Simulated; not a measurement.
In plane-wave PAW PBEsol, LaTe2 in the tetragonal phase (P4/nmm; Te on 2a, Te on 2c, La on 2c) relaxes to a = 4.495 Å, c = 9.106 Å. Against the elements it lies at -1.42 eV/atom, with no fitted shifts.

Electronic character: metallic (no gap).

An equation-of-state fit gives a bulk modulus of 589 kbar. Bader charges are Te -1.05 to -0.50, La +1.55 e.

The workflow started from an entry of the Crystallography Open Database (COD), which files this formula under 2 space groups. Whether it is the stable phase at ambient conditions was not checked. Symmetry was held in the PBEsol relaxation; its stability against distortions is not shown here. The references are the lowest solids computed at this level, not always the standard phases. Scalar-relativistic: spin–orbit coupling is off unless named, which matters more the heavier the elements.

Potentials: the later of the program's two PAW sets.
